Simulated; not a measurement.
Values for one crystal, relaxed and computed with plane-wave PAW r²SCAN; other levels are named.

| Quantity | Result |
|---|---|
| Volume per atom | 49.96 Å³ |
| Band gap | 2.11 eV (indirect) |
| Bulk modulus (Birch–Murnaghan fit) | 7.6 GPa |
| Valence-band maximum | on the Y–Γ line, 35 % of the way from Y (k = 0.000, 0.323, 0.000) |
| Conduction-band minimum | at Z (k = 0.000, 0.000, 0.500) |
| Formation energy from the elements (no fitted shifts) | -958 meV/atom |
| Hole effective mass | 2.1, 2.8, 3.8 mₑ (principal values) |

**Question.** Pick the material that matches.
A) Cs2VHO4, Cmc2_1 (Pearson symbol oS32)
B) LaSF, P4/nmm (La on 2c, S on 2c, F on 2a)
C) CsI3, Pnma (Cs on 4c, I on 4c, I on 4c, I on 4c)
D) NiO, nearly rock salt

**Answer.** C, CsI3, Pnma (Cs on 4c, I on 4c, I on 4c, I on 4c)

The workflow started from a Materials Project entry (that database holds measured and hypothetical structures alike); the Crystallography Open Database files this formula in space group No. 62, but the cells were not matched. Its standing as an ambient phase is unchecked. Symmetry was held in the r²SCAN relaxation; whether a distortion lowers the energy is not shown. The references are the lowest solids computed at this level, not always the standard phases. Scalar-relativistic: spin–orbit coupling is off unless named, which matters more the heavier the elements.

Potentials: the later of the program's two PAW sets.
